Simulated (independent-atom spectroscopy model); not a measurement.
## BaSrCu₂O₄: ion backscattering

Material: BaSrCu₂O₄, density 5.923 g/cm³ (from a DFT-relaxed cell). Simulated ion backscattering from a thin film (Rutherford cross sections with L'Ecuyer screening, mean atomic weights, no energy loss or resonances); ideal resolution, and atoms about as light as the ion give no peak.

Input settings:

```yaml
task: "rbs"
elements: ["Ba", "Sr", "Cu", "O"]
counts: [1, 1, 2, 4]
density: 5.923   # g/cm^3
ion: "H"
ion_energy: 0.3   # MeV
scattering_angle: 170   # deg
```

Conditions: 0.3 MeV ¹H ions, scattering angle 170°.

```
energy (keV)  assignment  relative intensity  kinematic factor  cross section (b/sr)
       233.6           O                 8.4            0.7786                 0.926
       281.7          Cu                54.8            0.9390                  12.1
       286.6          Sr                46.7            0.9554                  20.7
       291.4          Ba               100.0            0.9713                  44.2
```
